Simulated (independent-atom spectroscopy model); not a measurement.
**X-ray reflectivity of Sc / MgF₂ / MgO**

Simulated: specular X-ray reflectivity by Parratt recursion with Névot-Croce roughness and Henke factors; no beam divergence or background; θ is the grazing angle of incidence, not 2θ. Photon energy 6930.3 eV; layers from the top.

| layer | density (g/cm³) | thickness (nm) | roughness of its top (nm) |
| --- | --- | --- | --- |
| Sc | 2.85 | 3.83 | 0.5 |
| MgF₂ | 3.04 | 4.3 | 0.47 |
| MgO | 3.58 | substrate | 0.46 |

(θ (°), log₁₀ R): (0.100, -0.02), (0.150, -0.04), (0.200, -0.05), (0.250, -0.07), (0.300, -0.12), (0.350, -1.27), (0.400, -2.08), (0.450, -2.37), (0.500, -2.39), (0.550, -2.40), (0.600, -2.46), (0.650, -2.56), (0.700, -2.70), (0.750, -2.87), (0.800, -3.07), (0.850, -3.28), (0.900, -3.49), (0.950, -3.64), (1.000, -3.70), (1.050, -3.71), (1.100, -3.69), (1.150, -3.69), (1.200, -3.72), (1.250, -3.77), (1.300, -3.86), (1.350, -3.98), (1.400, -4.13), (1.450, -4.32), (1.500, -4.54), (1.550, -4.77), (1.600, -4.95), (1.650, -5.03), (1.700, -5.02), (1.750, -4.98), (1.800, -4.96), (1.850, -4.97), (1.900, -5.02), (1.950, -5.11), (2.000, -5.24), (2.050, -5.40), (2.100, -5.58), (2.150, -5.75), (2.200, -5.84), (2.250, -5.84), (2.300, -5.78), (2.350, -5.72), (2.400, -5.69), (2.450, -5.69), (2.500, -5.73), (2.550, -5.80), (2.600, -5.90), (2.650, -6.04), (2.700, -6.22), (2.750, -6.43), (2.800, -6.66), (2.850, -6.85), (2.900, -6.94), (2.950, -6.92), (3.000, -6.88), (3.050, -6.85)

The reflectivity stays below one half from 0.35° on. Away from its ends the grid shows 3 minima deeper than 0.02 in log₁₀ R, and log₁₀ R is -6.9 at 3.05°.
